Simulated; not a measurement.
Values for one crystal, relaxed and computed with PBEsol in a plane-wave PAW code; other levels are named.

| Quantity | Value |
|---|---|
| Volume per atom | 22.01 Å³ |
| Band gap | 1.84 eV (indirect) |
| Pressure derivative B′ | 4.0 |
| Young's modulus | 100 GPa |
| Valence-band maximum | at Γ |
| Mechanical stability | stable (all eigenvalues of C positive) |
| Bulk modulus (Birch–Murnaghan fit) | 60.3 GPa |

### Question
Which of these materials gives this?
A) BeTe, zinc blende
B) CdTe, P3_121 (Cd on 3a, Te on 3b)
C) GaAs, zinc blende
D) BeCdS2, P3m1 (Cd on 1b, S on 1b, Be on 1c, S on 1c)

### Answer
A, BeTe, zinc blende

Space group F-43m (zinc blende). The cell was relaxed with PBEsol under the symmetry of its start. Spin–orbit coupling is left out wherever it is not named.

Potentials: the earlier of the program's two PAW sets. The files were generated under PBE; for other functionals the program regenerates the frozen cores, and for LDA and PBEsol the local potential too.
